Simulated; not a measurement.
**Question.** Each is relaxed and computed with PBEsol in a plane-wave PAW code. Which is the only metal?
(A) SiCO4, I-4 (Si on 2a, C on 2c, O on 8g)
(B) SiGeC2, P-4m2 (Si on 1a, C on 2g, Ge on 1c)
(C) RuC, P-6m2 (Ru on 1a, C on 1f)
(D) B4C, R-3m (B on 18h, B on 18h, C on 6c, C on 3b)

**Answer.** C, RuC, P-6m2 (Ru on 1a, C on 1f). RuC: metal; SiCO4: gap 6.96 eV (indirect); B4C: gap 1.46 eV (indirect); SiGeC2: gap 1.38 eV (indirect). Constructed cells (a structure type filled with these elements, in neither database checked): RuC, P-6m2 (Ru on 1a, C on 1f). Typed or built starts, not in the databases checked: SiCO4, I-4 (Si on 2a, C on 2c, O on 8g); SiGeC2, P-4m2 (Si on 1a, C on 2g, Ge on 1c). Standing as an ambient phase not checked: B4C, R-3m (B on 18h, B on 18h, C on 6c, C on 3b). All cells were relaxed under the symmetry of their starts (and spin orders); stability against distortions was not tested throughout. Rows with no word on spin ran without spin polarisation. Spin–orbit coupling is left out wherever it is not named.

Potentials: the earlier of the program's two PAW sets. The files were generated under PBE; for other functionals the program regenerates the frozen cores, and for LDA and PBEsol the local potential too.
